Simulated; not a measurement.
Relaxed Sc₃InN (anti-perovskite):

```
Sc3InN
1.0
    4.41593     0.00000     0.00000
    0.00000     4.41593     0.00000
    0.00000     0.00000     4.41593
Sc In N
3 1 1
Direct
  0.50000   0.50000   0.00000
  0.00000   0.50000   0.50000
  0.50000   0.00000   0.50000
  0.00000   0.00000   0.00000
  0.50000   0.50000   0.50000
```

In this cell atom 5 (N, nearest neighbour Sc at 2.208 Å; its periodic images, 4.4 Å or more away, move with it) is moved by s towards the nearest neighbour, unit vector (-1.000, 0.000, 0.000); all other atoms and the cell stay fixed.

These are PBEsol (plane waves to 420 eV, PAW, scalar-relativistic) values and carry that method's errors. k mesh 9×9×9 (Γ-centred), Fermi-Dirac smearing 0.05 eV. The energy includes the smearing's −TS. Left out: 2 of 11 points, with atoms too close for the PAW data. With partly filled bands, energies and forces of such displacements shift with the k mesh and the smearing. F∥ is the force on the atom along that direction. Sc3InN is run without spin polarisation. Sc3InN was relaxed with its symmetry unable to fall. The zero of ΔE is the undisplaced structure.

```json
[
 {"s (Å)": "-0.352", "F∥ (eV/Å)": "(withheld)", "ΔE (eV/cell)": "0.763"},
 {"s (Å)": "-0.264", "F∥ (eV/Å)": "3.296", "ΔE (eV/cell)": "0.405"},
 {"s (Å)": "-0.176", "F∥ (eV/Å)": "2.026", "ΔE (eV/cell)": "(withheld)"},
 {"s (Å)": "-0.088", "F∥ (eV/Å)": "0.964", "ΔE (eV/cell)": "(withheld)"},
 {"s (Å)": "0.000", "F∥ (eV/Å)": "0.000", "ΔE (eV/cell)": "0.000"},
 {"s (Å)": "0.088", "F∥ (eV/Å)": "-0.964", "ΔE (eV/cell)": "(withheld)"},
 {"s (Å)": "0.176", "F∥ (eV/Å)": "-2.026", "ΔE (eV/cell)": "(withheld)"},
 {"s (Å)": "0.264", "F∥ (eV/Å)": "-3.296", "ΔE (eV/cell)": "0.405"},
 {"s (Å)": "0.352", "F∥ (eV/Å)": "(withheld)", "ΔE (eV/cell)": "0.763"}
]
```

**Question.** Fill in the missing entries.

**Answer.** 
- -0.352, F∥ (eV/Å): 4.914
- -0.176, ΔE (eV/cell): 0.173
- -0.088, ΔE (eV/cell): 0.042
- 0.088, ΔE (eV/cell): 0.042
- 0.176, ΔE (eV/cell): 0.173
- 0.352, F∥ (eV/Å): -4.914

(For displaced atoms, the force is minus the slope of the energy, and its curvature is a force constant, which sets phonon frequencies.)
